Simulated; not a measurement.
A short materials screen. Quarter-wave mirrors, gratings and waveguides shrink as index contrast grows, but a high index comes with a small gap.

α-quartz SiO2 serves as the reference. Wavelength 2000 nm (photon energy 0.62 eV). Each row is paired with the reference in a quarter-wave stack; only crystals with a gap above the photon energy were drawn.

Levels of theory: ε∞: r²SCAN, linear response, mean over directions (which differ by under 30 %); gap: HSE06, on its own or a semilocal cell. Cells of the HSE06 gaps: its own cell for ZrO2, 4H-BeO, AgI; the r²SCAN cell for α-quartz SiO2.

Started from generated or typed cells, with no claim that the phase is known: 4H-BeO. Runs started from generated or typed cells of the structure named: ZrO2. Over 15 meV/atom above the lowest phase of their formula at hand: ZrO2 (27 meV/atom, r²SCAN). Known as high-temperature phases, here as static cells: ZrO2. Spin–orbit coupling is left out unless named; in separate runs it moves the gap by AgI −0.22 eV (r²SCAN); it moves the gap of ZrO2 by under 0.05 eV.

Definitions used: n = √ε∞; layer = λ/4n; stop band = (4/π) arcsin(|n − n_ref|/(n + n_ref)), arcsin in radians; Moss product n⁴E_g.

```csv
crystal,ε∞,E_g (eV),n,quarter wave (nm),stop band (% of the centre frequency),n⁴E_g (eV)
ZrO2 (P4₂/nmc),5.07,5.74,[?],[?],[?],[?]
4H-BeO,2.95,9.61,1.718,291,6.8,84
"α-quartz SiO2, reference",2.38,7.78,1.543,324,0.0,44
AgI (wurtzite),4.59,2.53,[?],[?],[?],[?]
```

Q: What belongs in the gaps?

A: 
- AgI: n = √4.59 = 2.142; quarter wave: 2000/(4 × 2.142) = 233 nm; stop-band width: 127.3 × arcsin(|2.142 − 1.543|/(2.142 + 1.543)) = 20.8 % of the centre frequency; Moss product: 2.142⁴ × 2.53 = 53 eV.
- ZrO2: n = √5.07 = 2.252; quarter wave: 2000/(4 × 2.252) = 222 nm; stop-band width: 127.3 × arcsin(|2.252 − 1.543|/(2.252 + 1.543)) = 23.9 % of the centre frequency; Moss product: 2.252⁴ × 5.74 = 150 eV.

Ranking by stop-band width, highest first: ZrO2 (23.9 ± 1.6), AgI (20.8 ± 1.6), 4H-BeO (6.8 ± 1.6). The ± follows from allowances picked for this note (ε∞ 5 %, 0.25 % of the centre frequency on the figure itself), carried to first order and added in quadrature, each row's own inputs moving alone; ≈ joins neighbours closer than their two ± added in quadrature.

By the computed gaps, two-photon absorption (gap under 1.24 eV) is open in no row. The Moss product runs from 44 to 150 eV, so it is a rough rule; rows at the high end give the most index for their gap.

ε∞ is the long-wavelength electronic value; dispersion raises indices towards the gap. HSE06 gaps come from coarse meshes and special points. Where several phases of a formula are at hand, those over 0.1 eV/atom above the lowest were not drawn (by r²SCAN where it compared them, else by the largest value; a layered or molecular lowest phase counts only with a dispersion term); other phases could lie lower still. Crystals of Pb, Bi, Tl or Hg, those whose gap spin–orbit coupling moves by over 0.3 eV, and those of Te, I or Sb with no such test at hand were not drawn. Rows were sampled with a lean to familiar crystals, related or not, whatever their agreement with measurement; tables with many equal figures were not kept. Limits of the draw: gap 0.2 eV or more above the photon energy; for ε, a gap over 0.5 eV at its level, values under 300, no layered crystals; no unfamiliar magnets, and cubic perovskites only if shown or known to be stable. As a rule kept out of such tables: 4f compounds, open-shell compounds run without a Hubbard term, cells found unstable in the tests at hand, cells close to a higher symmetry, and runs set to a pressure or over 12 % in volume from the crystal's fullest run.
